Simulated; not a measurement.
V2N3:
```yaml
crystal:
  lattice:
    - [2.79970, 0.00000, 0.00000]
    - [-1.39985, 2.42461, 0.00000]
    - [0.00000, 0.00000, 36.00000]
  atoms:
    - { symbol: N, position: [0.33333, 0.66667, 0.43493] }
    - { symbol: V, position: [0.00000, 0.00000, 0.46103] }
    - { symbol: N, position: [0.33333, 0.66667, 0.50000] }
    - { symbol: V, position: [0.00000, 0.00000, 0.53897] }
    - { symbol: N, position: [0.33333, 0.66667, 0.56507] }
```
The layer is periodic in x and y and isolated along z.

Relaxed with r²SCAN+D4.

Q: All from r²SCAN+D4 in a plane-wave PAW code, unless another level is named. Give the electronic character.

A: metallic.

Q: Next, the work function?

A: 6.62 eV.

Space group P-6m2 (prismatic M2X3-type). The layer was typed in or built on a layer type; whether it exists free-standing was not checked. The r²SCAN+D4 relaxation kept the symmetry of its start; its stability against distortions is not shown here. The workflow began spin-polarised and lost its moments.

Potentials: the later of the program's two PAW sets.
